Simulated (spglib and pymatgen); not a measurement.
VS$_{2}$ in P-3m1

Space group P-3m1 (No. 164); a = b = 3.2697 Å, c = 5.9331 Å, α = β = 90.00°, γ = 120.00°

```tsv
atom	site	symmetry	x	y	z
V	1a	-3m.	0.0000	0.0000	0.0000
S	2d	3m.	0.3333	0.6667	0.2394
```

Question: Expand the sites to the full conventional cell.

Answer: 3 atoms, in fractional coordinates:

```
atom       x       y       z
----  ------  ------  ------
V     0.0000  0.0000  0.0000
S     0.3333  0.6667  0.2394
S     0.6667  0.3333  0.7606
```

Structure: Materials Project mp-9561, relaxed with DFT. Worked out with spglib and pymatgen to 0.01 Å.
